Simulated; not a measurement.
ZnCu2GeS4:
```
ZnCu2GeS4
1.0
   -2.65330     2.65330     5.26372
    2.65330    -2.65330     5.26372
    2.65330     2.65330    -5.26372
Cu Zn Ge S
2 1 1 4
Cartesian
  0.00000   0.00000   0.00000
  0.00000   2.65330   2.63186
  2.65330   0.00000   2.63186
  0.00000   0.00000   5.26372
  1.28582   1.32638   3.96982
  1.36747   1.32691  -1.29391
  1.32638  -1.28582   6.55763
  1.32691   3.93912   1.29391
```

Tensor components refer to the Cartesian frame of this cell.

Problem. Give the proper piezoelectric stress tensor with relaxed ions from the unnamed program at the r²SCAN level (PAW).

Solution. In C/m², rows x, y, z, Voigt columns; mesh uncertainty up to 0.01.
```
 0.00   0.00   0.00  -0.10   0.03   0.00
 0.00   0.00   0.00  -0.03  -0.10   0.00
 0.04  -0.04   0.00   0.00   0.00  -0.09
```

The elastic tensor of the same run (GPa):

|  | 1 | 2 | 3 | 4 | 5 | 6 |
|---|---|---|---|---|---|---|
| 1 | 113 | 66.4 | 67.9 | 0.0 | 0.0 | 0.5 |
| 2 | 66.4 | 113 | 67.9 | 0.0 | 0.0 | -0.5 |
| 3 | 67.9 | 67.9 | 115 | 0.0 | 0.0 | 0.0 |
| 4 | 0.0 | 0.0 | 0.0 | 51.8 | 0.0 | 0.0 |
| 5 | 0.0 | 0.0 | 0.0 | 0.0 | 51.8 | 0.0 |
| 6 | 0.5 | -0.5 | 0.0 | 0.0 | 0.0 | 52.5 |

Problem. Convert to strain constants d = e·S.

Solution. In pC/N:
```
 0.0   0.0   0.0  -1.9   0.6   0.0
 0.0   0.0   0.0  -0.6  -1.9   0.0
 0.8  -0.8   0.0   0.0   0.0  -1.7
```

Space group I-4. The cell was relaxed with r²SCAN under the symmetry of its start. The run is not spin-polarised. Signs of piezoelectric constants follow the polarity of the cell as given.

Potentials: the later of the program's two PAW sets.
